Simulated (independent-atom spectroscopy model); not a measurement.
# X-ray reflectivity of ZrN / VO₂ / GaN

Simulated: specular X-ray reflectivity by Parratt recursion with Névot-Croce roughness and Henke factors; no beam divergence or background; θ is the grazing angle of incidence, not 2θ. Photon energy 10000 eV; layers from the top.

```
layer  density (g/cm³)  thickness (nm)  roughness of its top (nm)
  ZrN             6.36            23.1                       0.65
  VO₂             4.02              27                       0.56
  GaN             6.15       substrate                       0.17
```

(θ (°), log₁₀ R): (0.070, -0.01), (0.090, -0.01), (0.110, -0.01), (0.130, -0.02), (0.150, -0.02), (0.170, -0.02), (0.190, -0.03), (0.210, -0.04), (0.230, -0.05), (0.250, -0.06), (0.270, -0.17), (0.290, -0.33), (0.310, -1.34), (0.330, -1.03), (0.350, -1.20), (0.370, -1.17), (0.390, -1.48), (0.410, -2.36), (0.430, -1.79), (0.450, -1.87), (0.470, -1.92), (0.490, -1.83), (0.510, -2.20), (0.530, -2.96), (0.550, -2.44), (0.570, -2.49), (0.590, -2.55), (0.610, -2.33), (0.630, -2.46), (0.650, -3.15), (0.670, -3.17), (0.690, -2.97), (0.710, -3.21), (0.730, -2.92), (0.750, -2.75), (0.770, -3.04), (0.790, -3.72), (0.810, -3.47), (0.830, -3.56), (0.850, -3.82)

The reflectivity stays below one half from 0.29° on. Away from its ends the grid shows 9 minima deeper than 0.02 in log₁₀ R, and log₁₀ R is -3.8 at 0.85°. Above the critical angle this step would barely resolve the fastest fringes.
